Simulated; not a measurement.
NaNbO3:
Space group Pm-3m (No. 221); a = 3.976 Å, b = 3.976 Å, c = 3.976 Å, α = 90.00°, β = 90.00°, γ = 90.00°

```csv
atom,site,symmetry,x,y,z
Na,1a,m-3m,0.0000,0.0000,0.0000
Nb,1b,m-3m,0.5000,0.5000,0.5000
O,3c,4/mm.m,0.0000,0.5000,0.5000
```

Relaxed with PBE.

Q: Decompose the optical modes at the zone centre into irreducible representations, and say which are infrared and Raman allowed.

A: Point group m-3m: Γ_opt = 3T1u + T2u. Infrared: T1u. Raman: none.

Q: Assign frequencies (DFPT, plane-wave PAW PBE; without the LO–TO term).

A: T1u 200i, T1u 108, T2u 174, T1u 510 cm⁻¹.

This is a known high-temperature phase of the composition, computed here at zero pressure and temperature. Symmetry was held in the PBE relaxation. At this level the phase is dynamically unstable (imaginary phonons). No spin polarisation was allowed.

Potentials: the later of the program's two PAW sets.
